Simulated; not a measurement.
# CaC2: hydrostatic pressure series

These are results of DFT PBEsol, scalar-relativistic, plane waves, PAW, not measurements. (420 eV cutoff, 9×9×9 k-mesh, Gaussian smearing of 0.02 eV, no spin polarisation)

Starting point, cell and atoms relaxed:

```xyz
3
Lattice="1.9121 1.1039 3.8949 -1.9121 1.1039 3.8949 0.0000 -2.2079 3.8949" Properties=species:S:1:pos:R:3 pbc="T T T"
Ca    0.0000    0.0000    0.0000
C     0.0000    0.0000    6.4688
C     0.0000    0.0000    5.2160
```

Cell and atoms are relaxed at each pressure within the symmetry of the start, at zero temperature, so transitions that lower the symmetry aren't seen. The k-mesh given is that at zero pressure and may differ at others. a, b and c are the lengths of the cell vectors above. Gaps are Kohn–Sham gaps over the whole zone.

```csv
P (GPa),V (Å³/atom),V/V0,a (Å),b (Å),c (Å)
-1,16.72,1.017,4.501,4.501,4.501
0,16.44,1.000,4.477,4.477,4.477
1,16.18,0.984,4.455,4.455,4.455
4,15.51,0.943,4.395,4.395,4.395
12,14.19,0.863,4.267,4.267,4.267
25,12.80,0.779,4.101,4.101,4.101
50,9.54,0.580,3.086,3.086,3.086
90,8.34,0.507,2.955,2.955,2.955
```

Q: Does one equation of state fit all points?

A: No: a third-order Birch–Murnaghan curve misses by up to 11.0 GPa, so the compression isn't smooth over this range.

Q: What does pressure do to the gap?

A: The gaps are 2.54 eV at -1 GPa, 2.51 eV at 0 GPa, 2.48 eV at 1 GPa, 2.40 eV at 4 GPa, 2.20 eV at 12 GPa, 1.91 eV at 25 GPa, metal at 50 GPa, metal at 90 GPa. It closes between 25 and 50 GPa.

Run times: 14 of the runs behind this (inputs of 3 atoms) took 1.7 to 21 s of wall time each (median 5.7 s), on 1 to 2 threads of Arm Neoverse V2 (where recorded). Among them: PBEsol cell relaxation, 5.8 s on 2 threads. Some hosts were shared, so the times are rough. The program was a development build.
